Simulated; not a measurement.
Ra2PCl (space group R-3m, from a cell of Ba2PCl)

Level of theory: DFT, PBEsol, scalar-relativistic, no spin polarisation; plane waves to 600 eV with PAW datasets, Γ-centred 6×6×6 mesh, 0.05 eV Gaussian smearing; PAW files: the program's generated set soft_2.

```xyz
4
Lattice="2.3648 1.3653 7.6922 -2.3648 1.3653 7.6922 0.0000 -2.7306 7.6922" Properties=species:S:1:pos:R:3 pbc="T T T"
Ra    0.0000    0.0000    5.5797
Ra    0.0000    0.0000   17.4969
P     0.0000    0.0000   11.5383
Cl    0.0000    0.0000    0.0000
```

The start was a prototype's sites filled with these elements, not a measured cell.

The cell has space group R-3m (read at 0.01 Å). In it the stress is 0.03, 0.03, -0.01, 0.00, 0.00, 0.00 GPa and the largest force component 0.002 eV/Å. Each change below starts from this cell, without further relaxation. Stress is in GPa, positive in compression, in the order xx, yy, zz, yz, xz, xy; energies are counted from the cell above.

Task: One atom was moved along a Cartesian axis, and these forces appeared. Which atom, and about how far?
| atom | Fx (eV/Å) | Fy | Fz |
| --- | --- | --- | --- |
| Ra1 | 0.000 | 0.025 | -0.001 |
| Ra2 | 0.000 | 0.026 | 0.001 |
| P3 | 0.000 | -0.061 | 0.000 |
| Cl4 | 0.000 | 0.010 | 0.000 |

Result: Atom 3 (P) is moved by 0.02 Å along y; the energy changes by 0.6 meV per cell.

Task: What stress follows from an engineering strain of 2 % in yz, atoms carried along?

Result: -0.14, 0.23, 0.01, -0.53, 0.00, 0.00 GPa; the energy changes by 4.9 meV per cell. The gap on the mesh goes from 1.11 eV to 1.07 eV.
```
atom  Fx (eV/Å)      Fy     Fz
 Ra1      0.000  -0.066  0.000
 Ra2      0.000   0.066  0.000
  P3      0.000   0.000  0.000
 Cl4      0.000   0.000  0.000
```
The change of the stress over the strain gives a clamped-atom stiffness of about 26 GPa for this component.
In a harmonic crystal the energy would rise by V(½Cε² − σ₀ε), with σ₀ the stress of the unstrained cell, = 4.9 meV, which matches.

Kohn–Sham gaps of semilocal functionals lie under measured ones, often by a third or more. These numbers lack spin–orbit coupling.

Time and hardware: 3 timed runs behind this (PBEsol single point; inputs of 4 atoms) took 9.6 to 24 s of wall time each, on 4 threads of Arm Neoverse V2. Launch command: `dft run input.yaml --threads 4 --pin off --max-ram 4096MiB --backend cpu --events-out ev --progress --plain --runs-dir out`. The hosts were shared, so the times are rough. The program was a development build.
